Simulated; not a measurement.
A starting guess for Al:

```xyz
11
Lattice="2.8638 0.0000 0.0000 -1.4319 2.4801 0.0000 0.0000 0.0000 25.7209" Properties=species:S:1:pos:R:3 pbc="T T T"
Al     0.0000     1.6534    22.2135
Al     1.4319     0.8267    24.5518
Al     0.0000     1.6534     1.1691
Al     1.4319     0.8267     3.5074
Al     0.0000     0.0000     5.8457
Al     0.0000     1.6534     8.1839
Al     1.4319     0.8267    10.5222
Al     0.0000     0.0000    12.8605
Al     0.0000     1.6534    15.1987
Al     1.4319     0.8267    17.5370
Al     0.0000     0.0000    19.8753
```

Task: What pressure and largest force component does plane-wave PAW r²SCAN find here?

Result: -3.4 GPa and 0.06 eV/Å.

Task: Cell and atoms are relaxed under the start's symmetry. What changes?

Result: The volume shrinks by 3.9 % and the energy changes by -7 meV/atom; space group P-3m1. Structure at the end of this first relaxation, on a coarse k-mesh:
```xyz
11
Lattice="2.8302 0.0000 0.0000 -1.4151 2.4510 0.0000 0.0000 0.0000 25.3004" Properties=species:S:1:pos:R:3 pbc="T T T"
Al     0.0000     1.6340    21.8291
Al     1.4151     0.8170    24.1357
Al     0.0000     1.6340     1.1647
Al     1.4151     0.8170     3.4713
Al     0.0000     0.0000     5.7620
Al     0.0000     1.6340     8.0572
Al     1.4151     0.8170    10.3524
Al     0.0000     0.0000    12.6502
Al     0.0000     1.6340    14.9480
Al     1.4151     0.8170    17.2432
Al     0.0000     0.0000    19.5384
```

The start of the workflow was typed in or built on a structure type; neither database checked (COD, Materials Project) lists it. It is not the phase usual at ambient conditions (space group No. 225). The r²SCAN relaxation kept the symmetry of its start; its stability against distortions is not shown here.

Potentials: the later of the program's two PAW sets.
